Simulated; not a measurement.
## CdSnO2: balancing the decomposition

Computed with DFT PBE, scalar-relativistic, plane waves, PAW. Settings: cutoff 420 eV, Γ-centred meshes spaced at most about 0.3 Å⁻¹, and about 0.25 Å⁻¹ or finer for metals (2π included), Gaussian smearing. No spin polarisation.

Energies over the elements count from the elements' standard structures at the same level (O₂ as a molecule), with no fitted energy shifts. The references include grey tin.

All energies are static (0 K, no zero-point motion).

A trial structure of CdSnO2 (reached from: close-packed anion layers stacked AB; relaxed: space group P-3m1 (No. 164), a = 3.408 Å, c = 6.103 Å) has a formation energy of -0.785 eV/atom. At its composition the lowest mixture among the elements and 8 reference phases computed alike (others may be missing) consists of these:

```tsv
phase	source	ΔE_f (eV/atom)
Cd (solid)	element	-0.003
SnO2 (P4_2/mnm)	Materials Project	-1.612
```

The lowest database cell of Cd (-0.003) lies slightly below the reference, hence the non-zero entry.

Task: Write the balanced decomposition and find its energy per atom, per formula unit and per mole of formula units.

Result: Balancing Cd, Sn and O gives CdSnO2 → Cd + SnO2. The left side holds 4 atoms, and the products take 1/4 (Cd) and 3/4 (SnO2) of them. The mixture therefore lies at 1/4 × (-0.003) + 3/4 × (-1.612) = -1.210 eV/atom. The reaction energy is -1.210 − (-0.785) = -0.425 eV/atom. Times 4 atoms that is -1.700 eV per CdSnO2, and times 96.485 it is -164 kJ per mole of CdSnO2. Decomposition is downhill, so the trial structure is unstable against this mixture.
